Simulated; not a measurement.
Pd:
```
Pd
1.0
    0.00000     1.93741     1.93741
    1.93741     0.00000     1.93741
    1.93741     1.93741     0.00000
Pd
1
Direct
  0.00000   0.00000   0.00000
```

Relaxed with PBEsol. Special points in fractions of this cell's reciprocal vectors: Γ (0.000, 0.000, 0.000); X (0.500, 0.000, 0.500); U (0.625, 0.250, 0.625); K (0.375, 0.375, 0.750); L (0.500, 0.500, 0.500); W (0.500, 0.250, 0.750).

Question: List the band energies nearest the Fermi level at these points for PBEsol in a plane-wave PAW code.

Answer: In eV from the Fermi level; about four levels below and three above (degenerate sets whole), none deeper than 8.9 eV; … stands for higher levels left out; points with the same levels are listed once.

| k | below | above |
|---|---|---|
| Γ | -7.36 -2.93 -2.93 -2.93 | … |
| X | -5.56 -5.26 -0.04 | 0.30 0.30 … |
| U | -4.29 -2.05 -0.98 -0.17 | … |
| L | -2.97 -2.97 -0.02 -0.02 | … |
| W | -4.46 -3.50 -3.50 -1.36 | 0.30 … |

Space group Fm-3m (fcc (Cu type)). The cell was relaxed with PBEsol under the symmetry of its start. No spin polarisation was allowed. Spin–orbit coupling is left out wherever it is not named.

Potentials: the earlier of the program's two PAW sets. The files were generated under PBE; for other functionals the program regenerates the frozen cores, and for LDA and PBEsol the local potential too.
